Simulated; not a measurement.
Monolayer Mo$_{2}$CH$_{2}$O$_{2}$ (M2XT2 MXene (hcp sites)-type, P-3m1 in the vacuum cell, 7 atoms) under equal strain ε along x and y, atoms relaxed, DFT-r²SCAN+D4 with PAW potentials. Strained cells keep size and symmetry, so buckling is not allowed; words on stability below refer to the unstrained layer.

```
ε (%)  tension xx (N/m)
-----  ----------------
-4                    ?
-2                -7.24
0                 -0.01
2                  4.90
4                  9.48
```

### Question
Fit the shown tensions and predict the withheld one.

### Answer
A parabola gives σ = -0.31 + 308.5ε + (-1656)ε² N/m, whose slope estimates C11 + C12. At ε = -0.04 that is -15.30 N/m. The run itself gave -15.72 N/m.

The layer was typed in or built on a layer type; whether it exists free-standing was not checked. Symmetry was held in the r²SCAN+D4 relaxation; its stability against distortions is not shown here. The run is not spin-polarised. No Hubbard U is applied.

Potentials: the later of the program's two PAW sets.
